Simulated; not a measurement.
According to r²SCAN (plane waves, PAW), Ru in the dhcp (α-La type) structure (P6_3/mmc) relaxes to a = 2.691 Å, c = 8.639 Å. Ru on 2a has 12 nearest neighbours from 2.66 Å (cuboctahedral); Ru on 2d has 12 nearest neighbours from 2.66 Å (anticuboctahedral).

Electronic character: metallic (no gap). Gap from r²SCAN with spin–orbit coupling: none (metallic).

An equation-of-state fit gives a bulk modulus of 333 GPa. The relaxed-ion elastic constants in GPa are C11 = 608, C12 = 198, C13 = 180, C33 = 667, C44 = 177. The elastic constants imply a Debye temperature near 556 K.

The start of the workflow was typed in or built on a structure type. Its sites differ from those of the usual phase in this space group: another stacking or structure type. Symmetry was held in the r²SCAN relaxation; whether a distortion lowers the energy is not shown. The run is not spin-polarised. As this level gives no gap, shear constants depend on the k-mesh and smearing (Fermi–Dirac, 0.1 eV here). Axis ratios of metals converge slowly with the k-mesh, so a and c are less sure than the volume. On the denser mesh and wider smearing of the elastic run this cell carries a stress of 0.7 GPa. Spin–orbit coupling is left out wherever it is not named.

Potentials: the later of the program's two PAW sets.
